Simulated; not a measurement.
In DFT-PBE with PAW potentials, Ba in the nearly bcc (W type) structure relaxes to a slightly orthorhombic cell (Fmmm). Described as tetragonal (I4/mmm), which it nearly is, it has a = 5.018 Å, c = 5.027 Å.

Electronic character: metallic (no gap). Gap from PBE with spin–orbit coupling: none (metallic).

The bulk modulus is 8.5 GPa.

The cell lies within 0.08 Å of space group Im-3m (bcc (W type)), so the lower symmetry may be a remainder of the relaxation. The PBE relaxation kept the symmetry of its start. Axis ratios of metals converge slowly with the k-mesh, so a and c are less sure than the volume. Spin–orbit coupling is left out wherever it is not named.

Potentials: the earlier of the program's two PAW sets.
